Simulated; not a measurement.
An input:

Input:
```yaml
crystal:
  lattice:
    - [1.7040599537, 0.983839473, 2.7826349698]
    - [-1.7040599537, 0.983839473, 2.7826349698]
    - [0.0, -1.967678946, 2.7826349698]
  atoms:
    - { symbol: Y, position: [0.7500454087, 0.7500454087, 0.7500454087] }
    - { symbol: N, position: [0.2499545913, 0.2499545913, 0.2499545913] }
kpoints:
  mp_grid: { grid: [15, 15, 15] }
  band_path:
    path:
      - [[0.0, 0.0, 0.0], [0.5, 0.5, 0.5], [0.7499950117, 0.2500049883, 0.5]]  # Γ-T-H_2
      - [[0.5, -0.2500049883, 0.2500049883], [0.5, 0.0, 0.0], [0.0, 0.0, 0.0], [0.3750024941, -0.3750024941, 0.0]]  # H_0-L-Γ-S_0
      - [[0.6249975059, 0.0, 0.3750024941], [0.5, 0.0, 0.5], [0.0, 0.0, 0.0]]  # S_2-F-Γ
    npoints: 16
basis: { xc_grid: 2 }
hamiltonian:
  xc: lda
  pseudopotentials: { kind: paw }
scf:
  n_extra_bands: 8
  convergence: { dr2_threshold: 0.0000000001 }
  occupations: { method: gaussian, width: 0.05 }
checkpoint: { write: metal.run }
output:
  forces: true
  stress: true
  eigenvalues: true
  cutoff_correction: 700 eV
  dos:
    e_range: [-15.0, 12.0]
    de: 0.05
    nscf_kmesh: { grid: [22, 22, 22] }
    projected: { site_lists: { cell: [N, Y] } }
```

Question: How many symmetry operations and irreducible k-points will the run report?

Answer: 6 operations, 344 of 3375 k-points.

Question: With a cutoff of 420 eV, how many plane waves at Γ?

Answer: 537.

It took about 40 core-seconds (a rough figure) on shared server cores.

The structure is very nearly rock salt (Fm-3m), but the cell as given has space group R3m, which was held in the LDA relaxation. No spin polarisation was allowed. The operation count, irreducible k-points and point labels follow R3m, not the cubic group.

Potentials: the later of the program's two PAW sets.

The program is a plane-wave DFT code.
